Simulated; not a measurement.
# Two-dimensional TaN₄Si₂, first-principles data

TaN4Si2:
```xyz
7
Lattice="2.9671 0.0000 0.0000 -1.4835 2.5695 0.0000 0.0000 0.0000 40.0000" Properties=species:S:1:pos:R:3 pbc="T T F"
N      0.0000     1.7130    16.5006
Si     1.4835     0.8565    16.9906
N      1.4835     0.8565    18.7412
Ta     0.0000     0.0000    20.0000
N      1.4835     0.8565    21.2588
Si     1.4835     0.8565    23.0094
N      0.0000     1.7130    23.4994
```
Free-standing layer in the xy plane with vacuum along z and no interaction between images.

Method: PBE in a plane-wave PAW code. Lattice and atoms are relaxed at this level; other levels are named.

### Structure

| Property | Result |
|---|---|
| In-plane lattice | a = 2.967 Å |
| Distance between the outermost nuclei | 7.00 Å |

### Electronic structure

| Item | Result |
|---|---|
| Electronic character | metallic |
| Work function | 5.55 eV |
| Gap with spin–orbit coupling | none |

### Phonons

| Quantity | Value |
|---|---|
| Highest zone-centre frequency | 991 cm^-1 |
| Dynamical stability at Γ | no clearly imaginary mode |

Space group P-6m2 (MA2Z4 (prismatic core, outer Z over the empty site)-type). The layer was typed in or built on a layer type; whether it exists free-standing was not checked. Symmetry was held in the PBE relaxation. The workflow began spin-polarised and lost its moments. The cell computed holds one Ta atom, so no antiferromagnetic order was within reach. As this level gives no gap, phonon frequencies hold no LO–TO term and depend on the k-mesh and smearing (Fermi–Dirac, 0.1 eV here). Scalar-relativistic: spin–orbit coupling is off unless named, which matters more the heavier the elements.

Potentials: the later of the program's two PAW sets.
